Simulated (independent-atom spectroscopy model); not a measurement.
X-ray reflectivity of Ag / SrTiO₃

Model calculation of the specular X-ray reflectivity by Parratt recursion with Névot-Croce roughness and Henke factors; no beam divergence or background; θ is the grazing angle of incidence, not 2θ. Photon energy 8047.8 eV; layers from the top.

```tsv
layer	density (g/cm³)	thickness (nm)	roughness of its top (nm)
Ag	9.32	1.68	0.56
SrTiO₃	5.12	substrate	0.36
```

(θ (°), log₁₀ R): (0.100, -0.02), (0.150, -0.03), (0.200, -0.05), (0.250, -0.07), (0.300, -0.14), (0.350, -0.75), (0.400, -1.10), (0.450, -1.34), (0.500, -1.52), (0.550, -1.68), (0.600, -1.82), (0.650, -1.94), (0.700, -2.06), (0.750, -2.16), (0.800, -2.26), (0.850, -2.36), (0.900, -2.46), (0.950, -2.55), (1.000, -2.64), (1.050, -2.73), (1.100, -2.82), (1.150, -2.91), (1.200, -3.00), (1.250, -3.10), (1.300, -3.19), (1.350, -3.28), (1.400, -3.38), (1.450, -3.47), (1.500, -3.57), (1.550, -3.67), (1.600, -3.77), (1.650, -3.88), (1.700, -3.98), (1.750, -4.09), (1.800, -4.21), (1.850, -4.32), (1.900, -4.45), (1.950, -4.57), (2.000, -4.70), (2.050, -4.84), (2.100, -4.98), (2.150, -5.13), (2.200, -5.29), (2.250, -5.45), (2.300, -5.63), (2.350, -5.81), (2.400, -6.01), (2.450, -6.21), (2.500, -6.41), (2.550, -6.60), (2.600, -6.73), (2.650, -6.80), (2.700, -6.81), (2.750, -6.78), (2.800, -6.73), (2.850, -6.70), (2.900, -6.66), (2.950, -6.64), (3.000, -6.64), (3.050, -6.63)

The reflectivity stays below one half from 0.35° on. Away from its ends the grid shows 1 minimum deeper than 0.02 in log₁₀ R, and log₁₀ R is -6.6 at 3.05°.
